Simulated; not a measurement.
Input file for the unnamed code:

Unnamed-code input:
```yaml
crystal:
  lattice:
    - [3.1275731957, 0.0, 0.0]
    - [-1.5637865979, 2.7085578397, 0.0]
    - [0.0, 0.0, 4.9792638018]
  atoms:
    - { symbol: Si, position: [0.3333333333, 0.6666666667, 0.25] }
    - { symbol: Si, position: [0.6666666667, 0.3333333333, 0.75] }
    - { symbol: C, position: [0.3333333333, 0.6666666667, 0.75] }
    - { symbol: C, position: [0.6666666667, 0.3333333333, 0.25] }
kpoints:
  mp_grid: { grid: [10, 10, 6] }
  band_path:
    path:
      - [[0.0, 0.0, 0.0], [0.5, 0.0, 0.0], [0.3333333333, 0.3333333333, 0.0], [0.0, 0.0, 0.0], [0.0, 0.0, 0.5], [0.5, 0.0, 0.5], [0.3333333333, 0.3333333333, 0.5], [0.0, 0.0, 0.5]]  # Γ-M-K-Γ-A-L-H-A
      - [[0.5, 0.0, 0.5], [0.5, 0.0, 0.0]]  # L-M
      - [[0.3333333333, 0.3333333333, 0.5], [0.3333333333, 0.3333333333, 0.0]]  # H-K
      - [VBM, CBM]
    npoints: 12
hamiltonian:
  xc: r2scan
  dispersion: d4
  pseudopotentials: { kind: paw }
scf:
  n_extra_bands: 8
  convergence: { dr2_threshold: 0.0000000001 }
  occupations: { method: fixed }
checkpoint: { write: static.run }
output:
  forces: true
  stress: true
  eigenvalues: true
  cutoff_correction: 700 eV
  dos:
    e_range: [-15.0, 12.0]
    de: 0.05
    nscf_kmesh: { grid: [15, 15, 9] }
    projected: { site_lists: { cell: [C, Si] } }
```

Output (shortened):

```
Pseudopotentials: kind: paw
Pseudopotential: Si, paw, valence charge 4
Pseudopotential: C, paw, valence charge 4
Functional definition: r2SCAN
Crystal: 4 atoms, lattice volume = 42.180 Å³
Basis set: ecut = 500 eV, 1087 PW (Γ), exchange–correlation on 96×96×160 points (64 copies of the dense FFT grid, shifted against one another)
Bands: 16, of which v1, the nominal top of the filled ones, is band 8 counted from 1 (7 counted from 0)
Symmetry: 24 space group operations
Space group: P63/mmc (ITA 194), of the structure as read, at distance tolerance 3.5e-5 Å
k-points: 56 of 600
PAW frozen core: Si, regenerated for the run's functional
PAW frozen core: C, regenerated for the run's functional
Initial wavefunctions: pseudopotential atomic-orbital guess
Eigensolver: davidson
Functional: x = r2scan, c = r2scan; τ floored in thin density (d = 2e-4 eV/Å³)
SCF iter   1: F=—  HF=-1781.151708 eV  |F-HF|=—  |Δ(HF+E_count)|=         —  Δρ=9.28e-3  dr2=4.03e-2  dr2_τ=4.21e-1  ethr=1.77e-3  ⟨swp⟩=4.7  Hψ=4545  notcnv=0  defer=325
all-band conjugate gradients solve this SCF's bands
preconditioner: auto → none
SCF iter   2: F=—  HF=-1781.225039 eV  |F-HF|=—  |Δ(HF+E_count)|=   7.33e-2  Δρ=4.88e-3  dr2=5.08e-3  dr2_τ=5.50e-4  ethr=2.52e-4  ⟨swp⟩=2.0  Hψ=1910  notcnv=0  defer=331
SCF iter   3: F=—  HF=-1781.225543 eV  |F-HF|=—  |Δ(HF+E_count)|=   5.04e-4  Δρ=1.57e-3  dr2=5.66e-4  dr2_τ=6.49e-5  ethr=3.17e-5  ⟨swp⟩=2.0  Hψ=870  notcnv=0  defer=335
SCF iter   4: F=—  HF=-1781.225631 eV  |F-HF|=—  |Δ(HF+E_count)|=   8.79e-5  Δρ=1.29e-4  dr2=6.34e-6  dr2_τ=3.12e-7  ethr=3.54e-6  ⟨swp⟩=3.0  Hψ=1317  notcnv=0  defer=335
SCF iter   5: F=—  HF=-1781.225631 eV  |F-HF|=—  |Δ(HF+E_count)|=   6.35e-7  Δρ=3.72e-5  dr2=5.49e-7  dr2_τ=1.53e-8  ethr=3.96e-8  ⟨swp⟩=2.0  Hψ=1161  notcnv=0  defer=140
SCF iter   6: F=—  HF=-1781.225632 eV  |F-HF|=—  |Δ(HF+E_count)|=   3.83e-7  Δρ=5.11e-6  dr2=6.02e-9  dr2_τ=8.34e-11  ethr=3.43e-9  ⟨swp⟩=2.1  Hψ=1155  notcnv=0  defer=139
SCF iter   7: F=—  HF=-1781.225632 eV  |F-HF|=—  |Δ(HF+E_count)|=   4.28e-9  Δρ=6.71e-7  dr2=1.05e-10  dr2_τ=5.89e-12  ethr=3.76e-11  ⟨swp⟩=2.0  Hψ=1205  notcnv=0  defer=139
SCF iter   8: F=-1781.225632 eV  HF=-1781.225632 eV  |F-HF|=5.00e-12  |Δ(HF+E_count)|=  5.87e-11  Δρ=2.50e-7  dr2=2.50e-11  dr2_τ=4.17e-13  ethr=1.00e-12  ⟨swp⟩=9.1  Hψ=4822  notcnv=0
SCF 1 converged in 8 iterations: F = -1781.225632 eV  dr2 = 2.50e-11
NSCF: frozen V_eff on 28 k-points
NSCF: frozen V_eff on 28 k-points
NSCF: frozen V_eff on 28 k-points
NSCF: frozen V_eff on 15 k-points
NSCF: frozen V_eff on 12 k-points
NSCF: frozen V_eff on 8 k-points
NSCF: frozen V_eff on 8 k-points
NSCF: frozen V_eff on 8 k-points
NSCF: frozen V_eff on 8 k-points
NSCF: frozen V_eff on 124 k-points
NSCF: frozen V_eff on 135 k-points
SCF converged after 8 iterations
Free energy (F): -1781.225632 eV
Harris-Foulkes:  -1781.225632 eV  (|F-HF|=5.00e-12)
Internal energy: -1781.225632 eV  (E = F + TS)
E sigma→0 (E₀):  -1781.225632 eV
Estimated correction to a cutoff of 700 eV: -0.005457 eV
Fermi energy:    11.534403 eV
--- Per-component energies (eV) ---
  E_band       = 47.954379
  E_kinetic    = 271.853735
  E_local      = -216.907537  (includes V_loc(G=0)·N_el)
  E_nonlocal   = 100.491772
  E_hartree    = 68.096809
  E_xc         = -202.148983
  E_vxc        = -236.964693  (∫ρ·V_xc dr)
  E_paw        = -1240.384839  (= ΣΔE_a)
  E_vpaw       = -18.106219  (= ΣTr[D̂ρ^β])
  E_aug_tail   = 0.000018  (compensation charges beyond the density's cutoff)
  E_vtau       = 11.393622  (kinetic-family band-sum trace: ∫τ·v_τ [+ j·A + Jᵃ·Aᵃ] dr)
  E_ewald      = -561.507770
  E_disp       = -0.516423  (pairwise vdW)
  E_core_change = -0.202413  (= ΣΔE_core)
  E_smearing   =  0.000000  (= −TS)
  E_closure    = 0.000000  (closes the sum)
  Σ components = -1781.225632   (vs F -1781.225632, Δ=0.00e0)
  [band-id]    e_kinetic+e_local+e_nonlocal+2·e_hartree+e_vxc+e_vpaw+e_augmentation_tail+e_vtau = 47.954316   (vs E_band 47.954379, Δ=-6.27e-5)
--- Forces (eV/Å), atoms counted from 1 ---
  atom   1  Si     0.00000000     0.00000000     0.00000000
  atom   2  Si     0.00000000     0.00000000     0.00000000
  atom   3  C      0.00000000     0.00000000     0.00000000
  atom   4  C      0.00000000     0.00000000     0.00000000
  max |Σ_I F_I| component: 5.55e-17 eV/Å
--- Stress (GPa, compression-positive) ---
        0.001773       0.000000       0.000000
        0.000000       0.001773       0.000000
        0.000000       0.000000       0.004509
  P = ⅓ Tr σ = 0.0027 GPa (0.027 kbar)
  The stress holds the Pulay correction. Without it, at fixed plane waves, as pw.x and ABINIT print it: P = -0.0198 GPa
  The stress includes an estimate of the error left by incomplete SCF convergence (largest component 0.0001 GPa).
--- Band table (eV; the first three rows and the last of 56) ---
  k-point 0: bands = ["-7.0123", "-3.5741", "1.5198", "6.9621", "6.9621", "8.2231", "8.2231", "11.5344", "13.7152", "15.5070", "15.9739", "15.9739", "17.8421", "17.8421", "18.5480", "20.0196"]
  k-point 1: bands = ["-6.8703", "-4.0179", "2.2224", "7.0369", "7.0369", "8.1278", "8.1278", "10.3982", "13.8640", "16.0130", "16.0130", "16.2882", "17.6132", "17.6132", "17.6273", "21.1191"]
  k-point 2: bands = ["-6.4505", "-4.9079", "3.8770", "7.2476", "7.2476", "7.8760", "7.8760", "8.2493", "14.3089", "16.0277", "16.1875", "16.1875", "17.0937", "17.0937", "18.0991", "20.8004"]
  k-point 55: bands = ["-2.3385", "-2.3385", "1.0134", "1.0134", "3.2359", "3.2359", "9.0806", "9.0806", "13.2213", "13.2213", "16.8698", "16.8698", "19.5347", "19.5347", "20.2740", "20.2740"]
  band table: 16 of 16 bands, residual norms ≤ 1.0e-3 eV
```

Cost: roughly 19 core-seconds on shared cores.

Space group P6_3/mmc. The start of the workflow was typed in or built on a structure type; neither database checked (COD, Materials Project) lists it. It is not the phase usual at ambient conditions (space group No. 186, 216). The cell was relaxed with r²SCAN+D4 under the symmetry of its start; whether a distortion lowers the energy is not shown. The volume moved by -46 % from the start of the relaxation. Its formation energy is positive at this level, so the cell may be metastable or incomplete.

Potentials: the later of the program's two PAW sets.

The unnamed code is a plane-wave DFT program.
